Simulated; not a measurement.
In3Co in space group P4_2/mnm (No. 136; In on 4c, In on 8j, Co on 4f) at seven volumes, plane-wave PAW PBEsol, shape and atoms relaxed at each. One row is withheld.

| V (Å³/atom) | P (GPa) |
|---|---|
| 18.250 | 10.25 |
| 18.851 | 6.20 |
| 19.453 | 2.82 |
| 20.055 | 0.00 |
| 20.656 | -2.36 |
| 21.258 | -4.32 |
| 21.859 | ? |

### Question
Fit the shown pressures and predict the withheld one.

### Answer
Third-order Birch–Murnaghan: P = (3/2)B₀(x^(7/2) − x^(5/2))[1 + (3/4)(B′ − 4)(x − 1)] with x = (V₀/V)^(2/3). Least squares on the six rows gives V₀ = 20.054 Å³/atom, B₀ = 85.80 GPa, B′ = 5.01. At V = 21.859, x = 0.9442 and P = -5.96 GPa. The run itself gave -5.95 GPa.

The workflow started from a Materials Project entry (that database holds measured and hypothetical structures alike); the Crystallography Open Database files this formula in space group No. 136, but the cells were not matched. Its standing as an ambient phase is unchecked. The cell was relaxed with PBEsol under the symmetry of its start; whether a distortion lowers the energy is not shown. The run is not spin-polarised.

Potentials: the later of the program's two PAW sets.
